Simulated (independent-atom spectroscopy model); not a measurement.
Simulated: angle-resolved photoelectron peak ratio of a uniform film on a substrate, with effective attenuation lengths from TPP-2M inelastic mean free paths (nominal band gaps) corrected for elastic scattering by the single-scattering albedo, Dirac-Hartree-Slater cross sections, magic-angle geometry in the dipole approximation. Angles are from the surface normal. Film W (19.09 g/cm³) on Si (2.33 g/cm³), photon energy 9251.7 eV, peaks W 3p3/2 (film) and Si 1s (substrate).

Attenuation lengths: 5.73 nm for the film peak in the film, 6.06 nm for the substrate peak in the film and 12.1 nm in the substrate.

Task: The model is R = R∞·[1 − exp(−d/(L_f cos θ))]/exp(−d/(L_s cos θ)), with L_f and L_s the lengths of the film and substrate peaks in the film, and R∞ = 2.874 the ratio of the two bulk signals. How thick is the film?

```
emission angle (°)  film/substrate ratio
                 0                 0.976
                10                 0.993
                20                  1.05
                30                  1.15
                40                  1.33
                45                  1.46
                50                  1.64
                55                  1.89
```

Result: d = 1.7 nm. At normal emission 1 − exp(−d/L_f) = 0.257 and exp(−d/L_s) = 0.756, which gives R ≈ 0.976.
